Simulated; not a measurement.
BeS (NiAs type, P6_3/mmc) at seven volumes, the unnamed program at the HSE06 level (PAW), shape and atoms relaxed at each. One row is withheld.

```tsv
V (Å³/atom)	P (GPa)
11.097	13.15
11.462	?
11.828	3.77
12.194	0.00
12.560	-3.26
12.926	-6.08
13.292	-8.53
```

Q: Fit the shown pressures and predict the withheld one.

A: P = (3/2)B₀(x^(7/2) − x^(5/2))[1 + (3/4)(B′ − 4)(x − 1)] with x = (V₀/V)^(2/3). Least squares on the six rows gives V₀ = 12.194 Å³/atom, B₀ = 117 GPa, B′ = 3.80. At V = 11.462, x = 1.0421 and P = 8.15 GPa. The run itself gave 8.12 GPa.

A made-up cell: these elements were put on the sites of a structure type; neither database checked (COD, Materials Project) lists it. COD files the formula under space group No. 216, so this cell is another polymorph or a model. Its standing as an ambient phase is unchecked. Symmetry was held in the HSE06 relaxation; its stability against distortions is not shown here.

Potentials: the later of the program's two PAW sets.
